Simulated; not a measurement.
Input, command and steps of a relaxation.

```yaml
crystal:
  lattice:
    - [0.0, 2.8251608699, 2.8251608699]
    - [2.8251608699, 0.0, 2.8251608699]
    - [2.8251608699, 2.8251608699, 0.0]
  atoms:
    - { symbol: Sc, position: [0.0, 0.0, 0.0] }
    - { symbol: In, position: [0.5, 0.5, 0.5] }
basis:
  ecutwfc: 420
kpoints:
  mp_grid: { grid: [6, 6, 6] }
hamiltonian:
  xc: pbe
scf:
  occupations: { method: gaussian, width: 0.1 }
  lower_state_search: "off"
output:
  forces: true
  stress: true
  eigenvalues: true
relax:
  adjacent_minimum: "off"
  f_tol: 0.04
  max_steps: 70
  cell: { stress_tol: 0.4 }
```

```bash
dft run input.yaml --threads 1 --pin off --max-ram 2560MiB --backend cpu --events-out ev --progress --plain --runs-dir out
```

Level of theory: DFT PBE, scalar-relativistic, plane waves, PAW.

Of 4 frames 4 are shown, positions in Å and forces in eV/Å; the SCF threshold varies from step to step. Steps run on the plane waves of an earlier cell, with a Pulay correction in the pressure. The basis is chosen afresh for the last frame, the zero of the energies, and at times for earlier ones too; energy and pressure step there, also at an unchanged geometry.

```xyz
2
Lattice="0.0000 2.8252 2.8252 2.8252 0.0000 2.8252 2.8252 2.8252 0.0000" Properties=species:S:1:pos:R:3:forces:R:3 pbc="T T T" step=1 free_energy_over_end_meV_per_atom=109.14 pressure_GPa=10.69
Sc    0.0000    0.0000    0.0000    0.0000    0.0000    0.0000
In    2.8252    2.8252    2.8252    0.0000    0.0000    0.0000
2
Lattice="0.0000 2.9629 2.9629 2.9629 0.0000 2.9629 2.9629 2.9629 0.0000" Properties=species:S:1:pos:R:3:forces:R:3 pbc="T T T" step=2 free_energy_over_end_meV_per_atom=0.94 pressure_GPa=0.56
Sc    0.0000    0.0000    0.0000    0.0000    0.0000    0.0000
In    2.9629    2.9629    2.9629    0.0000    0.0000    0.0000
2
Lattice="0.0000 2.9713 2.9713 2.9713 0.0000 2.9713 2.9713 2.9713 0.0000" Properties=species:S:1:pos:R:3:forces:R:3 pbc="T T T" step=3 free_energy_over_end_meV_per_atom=0.51 pressure_GPa=0.12
Sc    0.0000    0.0000    0.0000    0.0000    0.0000    0.0000
In    2.9713    2.9713    2.9713    0.0000    0.0000    0.0000
2
Lattice="0.0000 2.9713 2.9713 2.9713 0.0000 2.9713 2.9713 2.9713 0.0000" Properties=species:S:1:pos:R:3:forces:R:3 pbc="T T T" step=4 free_energy_over_end_meV_per_atom=0.00 pressure_GPa=0.10
Sc    0.0000    0.0000    0.0000    0.0000    0.0000    0.0000
In    2.9713    2.9713    2.9713    0.0000    0.0000    0.0000
```

The start puts this composition into another compound's structure type, which needn't suit it. At the end the space group is Fm-3m (tolerance 0.05 Å).

It took 7.8 s on 1 thread of Intel(R) Xeon(R) Platinum 8259CL CPU @ 2.50GHz (Skylake/Cascade Lake), with other jobs on the host, peak memory 0.38 GiB.

The k mesh is coarse. Spin polarisation was left out, and a magnetic state may lie lower.